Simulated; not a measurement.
ZnGa$_{2}$O$_{4}$:
```
CELL_PARAMETERS angstrom
      0.00000     4.16405     4.16405
      4.16405     0.00000     4.16405
      4.16405     4.16405     0.00000
ATOMIC_POSITIONS crystal
  Zn 0.00000 0.00000 0.00000
  Zn 0.25000 0.25000 0.25000
  Ga 0.62500 0.62500 0.12500
  Ga 0.62500 0.12500 0.62500
  Ga 0.62500 0.62500 0.62500
  Ga 0.12500 0.62500 0.62500
  O  0.38660 0.84020 0.38660
  O  0.86340 0.86340 0.86340
  O  0.84020 0.38660 0.38660
  O  0.86340 0.86340 0.40980
  O  0.38660 0.38660 0.84020
  O  0.40980 0.86340 0.86340
  O  0.38660 0.38660 0.38660
  O  0.86340 0.40980 0.86340
```

Relaxed with r²SCAN. Special points in fractions of this cell's reciprocal vectors: Γ (0.000, 0.000, 0.000); X (0.500, 0.000, 0.500); U (0.625, 0.250, 0.625); K (0.375, 0.375, 0.750); L (0.500, 0.500, 0.500); W (0.500, 0.250, 0.750).

### Question
List the band energies nearest the valence-band maximum at these points for DFT-r²SCAN with PAW potentials.

### Answer
In eV from the valence-band maximum; about four levels below and three above (degenerate sets whole), none deeper than 8.9 eV; points with the same levels are listed once.

```csv
k,below,above
Γ,-0.24 -0.24 -0.24 -0.18 -0.18 -0.18,3.24 6.83 6.83 6.83
X,-0.28 -0.28 -0.25 -0.25,6.83 6.83 8.61 8.61
U,-0.68 -0.59 -0.37 -0.05,7.10 7.11 7.32
L,-0.28 -0.28 -0.07 -0.07,6.08 6.26 7.97
W,-0.63 -0.63 -0.25 -0.25,7.36 7.36 7.55 7.55
```

Space group Fd-3m (spinel). The r²SCAN relaxation kept the symmetry of its start; of distortions, only those at the zone centre were tested. Scalar-relativistic: spin–orbit coupling is off unless named, which matters more the heavier the elements.

Potentials: the later of the program's two PAW sets.
